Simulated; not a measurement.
## Stress against strain in LaAs

```xyz
2
Lattice="0.0000 3.0625 3.0625 3.0625 0.0000 3.0625 3.0625 3.0625 0.0000" Properties=species:S:1:pos:R:3 pbc="T T T"
La    0.0000    0.0000    0.0000
As    3.0625    3.0625    3.0625
```

Atoms are numbered in the order listed.

The cell is COD entry 9008656, as deposited and not checked against the literature; nothing was relaxed.

No spin–orbit coupling, which matters for the heavy atoms here.

Theory: DFT, PBEsol, all-electron LAPW, scalar-relativistic.

Settings: a Γ-centred 12×12×12 k mesh, Fermi–Dirac smearing of 0.05 eV, basis error target 1 meV/atom, no spin polarisation.

The strain is applied along the Cartesian axes of the cell as listed (the other components stay zero). Fractional coordinates are held (clamped ions).

σ is the change of stress from the unstrained cell, whose pressure is -0.49 GPa (positive in compression); in σ tension is positive, so slopes are stress–strain coefficients at that pressure. In a metal the k mesh adds noise.

Only quantities that a quadratic follows smoothly over the whole series are listed; rougher ones are left out.

```
εxx = εyy  σzz (GPa)  σxx (GPa)
  -0.0200      -0.89      -4.21
  -0.0100      -0.44      -1.98
   0.0000       0.00       0.00
   0.0200       0.87       3.25
```

Q: Fit the series and read off the stiffness at zero strain.

A: Least-squares fits y = p0 + p1 x + p2 x² to the rows give σzz (GPa): p1 = 44, p2 = -27; σxx (GPa): p1 = 186, p2 = -1200. So 2 C12 = 44 GPa and C11 + C12 = 186 GPa.

Q: One run, at εxx = εyy = 0.0100, is withheld. Predict its row.

A: The fits give 0.44, 1.75; the run gave 0.44, 1.73.

Cost: 5 timed runs behind this (inputs of 2 atoms) took 28 to 45 s of wall time each (median 38 s), on one thread of Arm Neoverse V2. Launch command: `dft run input.yaml --threads 1 --pin off --max-ram 3072MiB --backend cpu --events-out ev --progress --plain --runs-dir out`. The hosts were shared, so the times are rough. The program was a development build.
